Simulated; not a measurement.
Te2W:
```
CELL_PARAMETERS angstrom
      3.54375     0.00000     0.00000
     -1.77187     3.06898     0.00000
      0.00000     0.00000    14.29120
ATOMIC_POSITIONS crystal
  Te 0.33333 0.66667 0.37575
  Te 0.66667 0.33333 0.62425
  Te 0.66667 0.33333 0.87575
  Te 0.33333 0.66667 0.12425
  W  0.33333 0.66667 0.75000
  W  0.66667 0.33333 0.25000
```

Plane-wave PAW r²SCAN+D4 gives a gap of 1.00 eV without spin–orbit coupling, maximum at K, minimum on the K–Γ line, 42 % of the way from K.

Q: What happens when spin–orbit coupling is switched on?

A: The gap drops by 0.20 eV, to 0.80 eV; maximum at K, minimum on the K–Γ line, 41 % of the way from K.

Q: Give the electron effective mass with spin–orbit coupling.

A: 0.34, 0.51, 0.59 mₑ (principal values).

Q: Give the hole effective mass with spin–orbit coupling.

A: 0.29, 0.29, 1.5 mₑ (principal values).

Space group P6_3/mmc. The first step of the workflow began from a Materials Project structure, measured or hypothetical; the Crystallography Open Database copy checked does not list it. COD files the formula under space group No. 31. Whether it is the stable phase at ambient conditions was not checked. The r²SCAN+D4 relaxation kept the symmetry of its start; its stability against distortions is not shown here. The run is not spin-polarised.

Potentials: the later of the program's two PAW sets.
